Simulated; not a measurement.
Input and command of a calculation (plane waves; scalar-relativistic PAW potentials unless the input names others):

```yaml
crystal:
  lattice:
    - [5.3057295444, 0.0, 0.0]
    - [-2.6528647722, 4.5948965711, 0.0]
    - [0.0, 0.0, 4.8607731247]
  atoms:
    - { symbol: K, position: [0.0, 0.0, 0.0] }
    - { symbol: Cd, position: [0.3333333333, 0.6666666667, 0.0] }
    - { symbol: Cd, position: [0.6666666667, 0.3333333333, 0.0] }
    - { symbol: Os, position: [0.5, 0.0, 0.5] }
    - { symbol: Os, position: [0.5, 0.5, 0.5] }
    - { symbol: Os, position: [0.0, 0.5, 0.5] }
basis:
  ecutwfc: 420
kpoints:
  mp_grid: { grid: [12, 12, 8] }
hamiltonian:
  xc: pbe
  hubbard: { sites: [{ species: Os, l: d, u_eff: 20.0 }] }
scf:
  occupations: { method: gaussian, width: 0.1 }
  max_iter: 75
output:
  forces: true
  eigenvalues: true
  stress: true
```

```bash
dft run input.yaml --threads 1 --pin off --max-ram 2560MiB --backend cpu --events-out ev --progress --plain --runs-dir out
```

Abridged log:
```
Basis set: ecut = 420 eV, 2291 PW (Γ), exchange–correlation on 72×72×72 points (8 copies of the dense FFT grid, shifted against one another)
Bands: 59, of which v1, the nominal top of the filled ones, is band 49 counted from 1 (48 counted from 0)
Symmetry: 24 space group operations
k-points: 95 of 1152
SCF iter   1: F=—  HF=-52132.222522 eV  |F-HF|=—  |Δ(HF+E_count)|=         —  Δρ=4.75e-2  dr2=2.68e0  ethr=2.74e-3  ⟨swp⟩=1.3  Hψ=25992  notcnv=0
SCF iter   2: F=—  HF=-52139.433780 eV  |F-HF|=—  |Δ(HF+E_count)|=    7.21e0  Δρ=4.32e-2  dr2=2.04e0  ethr=2.74e-3  ⟨swp⟩=3.1  Hψ=8366  notcnv=0  defer=5
SCF iter   3: F=—  HF=-52147.164078 eV  |F-HF|=—  |Δ(HF+E_count)|=    7.73e0  Δρ=3.71e-2  dr2=1.91e0  ethr=2.10e-3  ⟨swp⟩=2.0  Hψ=7351  notcnv=0  defer=316
SCF iter   4: F=—  HF=-52153.324916 eV  |F-HF|=—  |Δ(HF+E_count)|=    6.16e0  Δρ=4.94e-2  dr2=3.01e0  ethr=1.96e-3  ⟨swp⟩=3.0  Hψ=7917  notcnv=0  defer=289
SCF iter   5: F=—  HF=-52160.370187 eV  |F-HF|=—  |Δ(HF+E_count)|=    7.05e0  Δρ=3.17e-2  dr2=1.70e0  ethr=1.96e-3  ⟨swp⟩=3.1  Hψ=8217  notcnv=0  defer=433
SCF iter   6: F=—  HF=-52161.670418 eV  |F-HF|=—  |Δ(HF+E_count)|=    1.30e0  Δρ=1.16e-2  dr2=3.73e-1  ethr=1.75e-3  ⟨swp⟩=3.3  Hψ=9898  notcnv=0  defer=419
SCF iter   7: F=—  HF=-52160.728406 eV  |F-HF|=—  |Δ(HF+E_count)|=   9.42e-1  Δρ=1.73e-2  dr2=4.10e-1  ethr=3.85e-4  ⟨swp⟩=3.2  Hψ=7592  notcnv=0  defer=421  recentre
SCF iter   8: F=—  HF=-52161.492163 eV  |F-HF|=—  |Δ(HF+E_count)|=   7.64e-1  Δρ=6.69e-3  dr2=3.28e-2  ethr=3.85e-4  ⟨swp⟩=2.9  Hψ=11477  notcnv=0  defer=401
SCF iter   9: F=—  HF=-52161.668765 eV  |F-HF|=—  |Δ(HF+E_count)|=   1.77e-1  Δρ=1.23e-3  dr2=2.25e-3  ethr=3.39e-5  ⟨swp⟩=2.1  Hψ=10179  notcnv=0  defer=398
SCF iter  10: F=—  HF=-52161.672337 eV  |F-HF|=—  |Δ(HF+E_count)|=   3.57e-3  Δρ=6.42e-4  dr2=5.66e-4  ethr=2.32e-6  ⟨swp⟩=2.1  Hψ=9063  notcnv=0  defer=398
SCF iter  11: F=—  HF=-52161.671499 eV  |F-HF|=—  |Δ(HF+E_count)|=   8.38e-4  Δρ=7.20e-4  dr2=5.17e-4  ethr=5.83e-7  ⟨swp⟩=2.1  Hψ=8721  notcnv=0  defer=398
SCF iter  12: F=—  HF=-52161.673631 eV  |F-HF|=—  |Δ(HF+E_count)|=   2.13e-3  Δρ=3.89e-4  dr2=1.62e-4  ethr=5.33e-7  ⟨swp⟩=2.5  Hψ=7618  notcnv=0  defer=398
SCF iter  13: F=—  HF=-52161.673730 eV  |F-HF|=—  |Δ(HF+E_count)|=   9.86e-5  Δρ=7.15e-5  dr2=1.94e-5  ethr=1.67e-7  ⟨swp⟩=2.2  Hψ=10228  notcnv=0  defer=398
SCF iter  14: F=—  HF=-52161.673734 eV  |F-HF|=—  |Δ(HF+E_count)|=   4.84e-6  Δρ=3.10e-5  dr2=3.67e-6  ethr=2.00e-8  ⟨swp⟩=2.0  Hψ=7539  notcnv=0  defer=398
SCF iter  15: F=—  HF=-52161.673734 eV  |F-HF|=—  |Δ(HF+E_count)|=   8.31e-7  Δρ=1.41e-5  dr2=4.79e-7  ethr=3.79e-9  ⟨swp⟩=2.1  Hψ=7225  notcnv=0  defer=398
SCF iter  16: F=-52161.673734 eV  HF=-52161.673734 eV  |F-HF|=9.82e-9  |Δ(HF+E_count)|=   8.86e-8  Δρ=3.99e-6  dr2=2.42e-8  ethr=1.03e-10  ⟨swp⟩=12.3  Hψ=28349  notcnv=0
SCF 1 converged in 16 iterations: F = -52161.673734 eV  dr2 = 2.42e-8
SCF converged after 16 iterations
Free energy (F): -52161.673734 eV
Harris-Foulkes:  -52161.673734 eV  (|F-HF|=9.82e-9)
Internal energy: -52161.666542 eV  (E = F + TS)
E sigma→0 (E₀):  -52161.670138 eV
Entropy (-TS):   -0.007192 eV (-1.199 meV/atom)
Fermi energy:    13.759550 eV
--- Forces (eV/Å), atoms counted from 1 ---
  atom   1  K      0.00000000     0.00000000     0.00000000
  atom   2  Cd     0.00000000     0.00000000     0.00000000
  atom   3  Cd     0.00000000     0.00000000     0.00000000
  atom   4  Os     0.00000000     0.00000000     0.00000000
  atom   5  Os     0.00000000     0.00000000     0.00000000
  atom   6  Os     0.00000000     0.00000000     0.00000000
--- Stress (GPa, compression-positive) ---
       41.981620       0.000000       0.000000
        0.000000      41.981620       0.000000
        0.000000       0.000000       9.962533
  P = ⅓ Tr σ = 31.3086 GPa (313.086 kbar)
Occupation matrices written to <dir>
```

Q: What should be changed?

A: The fault is an enormous or negative U (hamiltonian.hubbard: not typed → {"sites": [{"species": "Os", "l": "d", "u_eff": 20.0}]}, the first being the value of the sound run). Setting it back cures it. The run converged all the same, with an energy at zero smearing 5.7 eV/atom above the reference's (the Hamiltonian itself differs), pressure 31.31 GPa, largest force 0.000 eV/Å, no gap on the mesh, so convergence alone doesn't show that an input is right. A reference run on usual settings, whose relaxation ended at this geometry, converged, and the end of its own relaxation has pressure -0.01 GPa, largest force 0.000 eV/Å, no gap on the mesh.

It took 60 s on 1 thread of Arm Neoverse V2, on a shared host, peak memory 1 GiB.